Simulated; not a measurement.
Ga$_{2}$O$_{3}$ in space group C2/m (No. 12; Pearson symbol mS20) under volume change, DFT-r²SCAN with PAW potentials, shape and atoms relaxed at each volume.

```csv
V (Å³/atom),E − E(relaxed) (meV/atom),P (GPa),gap on the k-mesh (eV)
9.557,54.9,19.36,3.83
9.872,23.5,12.47,3.56
10.187,5.6,5.83,3.30
10.502,0.0,0.00,3.04
10.817,5.1,-5.06,2.80
11.132,19.4,-9.42,2.57
11.447,41.7,-13.15,2.35
```

Task: What does a third-order Birch–Murnaghan fit give for V₀, B₀ and B′?

Result: V₀ = 10.51 Å³/atom, B₀ = 178 GPa, B′ = 3.1.

Task: How does the gap respond to pressure near equilibrium?

Result: dE_g/d ln V ≈ -8.2 eV, so dE_g/dP = −(dE_g/d ln V)/B₀ ≈ 46 meV/GPa (for the gap sampled on this mesh).

Symmetry was held in the r²SCAN relaxation. Spin–orbit coupling is left out wherever it is not named.

Potentials: the earlier of the program's two PAW sets. The files were generated under PBE; for other functionals the program regenerates the frozen cores, and for LDA and PBEsol the local potential too.
